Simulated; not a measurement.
ZnF2:
```cif
data_F4Zn2
_chemical_formula_sum 'Zn2 F4'
_space_group_name_H-M_alt 'P42/mnm'
_space_group_IT_number 136
_space_group_name_Hall '-P 4n 2n'
_cell_length_a 4.63051
_cell_length_b 4.63051
_cell_length_c 3.08771
_cell_angle_alpha 90.000
_cell_angle_beta 90.000
_cell_angle_gamma 90.000
loop_
_atom_site_label
_atom_site_type_symbol
_atom_site_symmetry_multiplicity
_atom_site_Wyckoff_symbol
_atom_site_fract_x
_atom_site_fract_y
_atom_site_fract_z
_atom_site_occupancy
Zn1 Zn 2 a 0.00000 0.00000 0.00000 1
F1 F 4 f 0.30325 0.30325 0.00000 1
```

Relaxed with LDA.

Decompose the optical modes at the zone centre into irreducible representations, and say which are infrared and Raman allowed.

Point group 4/mmm: Γ_opt = A1g + A2g + A2u + B1g + 2B1u + B2g + Eg + 3Eu. Infrared: A2u, Eu. Raman: A1g, B1g, B2g, Eg.

Assign frequencies (DFPT, DFT-LDA with PAW potentials; without the LO–TO term).

B1g 49, B1u 117, Eu 161, A2g 240, Eu 251, Eg 256, A2u 311, A1g 355, B1u 374, Eu 406, B2g 533 cm⁻¹.

Subscripts of B labels follow the axes of the standard setting.

Space group P4_2/mnm (rutile). The LDA relaxation kept the symmetry of its start; phonons on a q-mesh show no instability.

Potentials: the later of the program's two PAW sets.
